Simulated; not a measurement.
GaAs:
```yaml
crystal:
  lattice:
    - [0.00000, 2.80133, 2.80133]
    - [2.80133, 0.00000, 2.80133]
    - [2.80133, 2.80133, 0.00000]
  atoms:
    - { symbol: Ga, position: [0.00000, 0.00000, 0.00000] }
    - { symbol: As, position: [0.75000, 0.75000, 0.75000] }
```

This is the LDA-relaxed structure.

Task: All from the unnamed program at the LDA level (PAW), unless another level is named. Give the Hill bulk and shear moduli.

Result: 74.5 and 46.0 GPa.

Task: And the vibrational entropy at 300 K?

Result: 32.7 J/(K·mol of atoms).

Task: Give the highest zone-centre frequency (without LO–TO term).

Result: 33.4 meV.

Space group F-43m (zinc blende). Symmetry was held in the LDA relaxation.

Potentials: the earlier of the program's two PAW sets. The files were generated under PBE; for other functionals the program regenerates the frozen cores, and for LDA and PBEsol the local potential too.
